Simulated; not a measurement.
GaCo:
```
CELL_PARAMETERS angstrom
      2.85005     0.00000     0.00000
      0.00000     2.85005     0.00000
      0.00000     0.00000     2.85005
ATOMIC_POSITIONS crystal
  Ga 0.50000 0.50000 0.50000
  Co 0.00000 0.00000 0.00000
```
The run started spin-polarised and ended ferromagnetic.

Relaxed with r²SCAN. Special points in fractions of this cell's reciprocal vectors: Γ (0.000, 0.000, 0.000); X (0.000, 0.500, 0.000); M (0.500, 0.500, 0.000); R (0.500, 0.500, 0.500).

List the band energies nearest the Fermi level at these points for plane-wave PAW r²SCAN.

In eV from the Fermi level; about four levels below and three above (degenerate sets whole), none deeper than 8.9 eV; points with the same levels are listed once.

```csv
k,below,above
Γ ↑,-2.95 -2.95 -0.80 -0.80 -0.80,5.83 5.83 5.83
X ↑,-1.86 -1.86 -0.80 -0.17,11.69 11.69 12.23
M ↑,-2.79 -1.32 -1.32 -0.60,2.63 3.46 12.80
R ↑,-4.34 -4.34 -4.34 -0.56 -0.56,1.47 4.24 4.24 4.24
Γ ↓,-2.03 -2.03 -0.55 -0.55 -0.55,5.79 5.79 5.79
X ↓,-1.73 -1.66 -1.66 -0.54,1.06 11.71 11.71
M ↓,-3.37 -3.37 -2.05 -1.09 -1.09,0.74 2.83 3.93
R ↓,-4.28 -4.28 -4.28,0.78 0.78 1.45
```

Space group Pm-3m (CsCl type). The cell was relaxed with r²SCAN under the symmetry of its start. The final state is ferromagnetic, the only order run, not a proven ground state. The cell computed holds one magnetic atom, so no antiferromagnetic order was within reach. Other orbital occupations within this spin state were not tried. For itinerant 3d metals, meta-GGAs of the SCAN family and hybrids are commonly reported to give too large moments. Spin–orbit coupling is left out wherever it is not named.

Potentials: the earlier of the program's two PAW sets. The files were generated under PBE; for other functionals the program regenerates the frozen cores, and for LDA and PBEsol the local potential too.
